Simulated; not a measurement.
Input:

Relaxed KNbO₃ (tetragonal-perovskite type, space group P4mm):

```
KNbO3
1.0
    3.99268     0.00000     0.00000
    0.00000     3.99268     0.00000
    0.00000     0.00000     4.22274
Nb K O
1 1 3
Direct
  0.50000   0.50000   0.45861
  0.00000   0.00000   0.94096
  0.50000   0.50000   0.89285
  0.50000   0.00000   0.40679
  0.00000   0.50000   0.40679
```

In each cell atom 4 (O, nearest neighbour Nb at 2.008 Å; its periodic images, 4.0 Å or more away, move with it) moves by s·(0.000, 0.000, 1.000) (along Cartesian z), the rest being held.

Calculation: PBE (plane waves to 420 eV, PAW, scalar-relativistic). k mesh 7×7×6 (Γ-centred), Fermi-Dirac smearing 0.05 eV. The energy includes the smearing's −TS. KNbO3 is run without spin polarisation. KNbO3 was relaxed with its symmetry unable to fall. This is a high-temperature form of KNbO3. The zero of ΔE is the undisplaced structure.

The scan covers s from -0.600 to 0.600 Å in 11 points.

**Question.** Is the energy the same for displacements of ±0.600 Å, and if not, which side lies higher?

**Answer.** Not even: the negative side lies higher at ±0.600 Å. With its periodic images moving along, the atom's site symmetry in this cell is mm2.

**Question.** What force acts on the atom along the line at s = -0.600 Å?

**Answer.** 3.85 eV/Å.

**Question.** What is the force constant k = d²E/ds² of this move at s = 0?

**Answer.** 5.03 eV/Å².

(A displaced cell: forces are minus the slopes of the energy, force constants its curvatures, and phonons follow from these.)
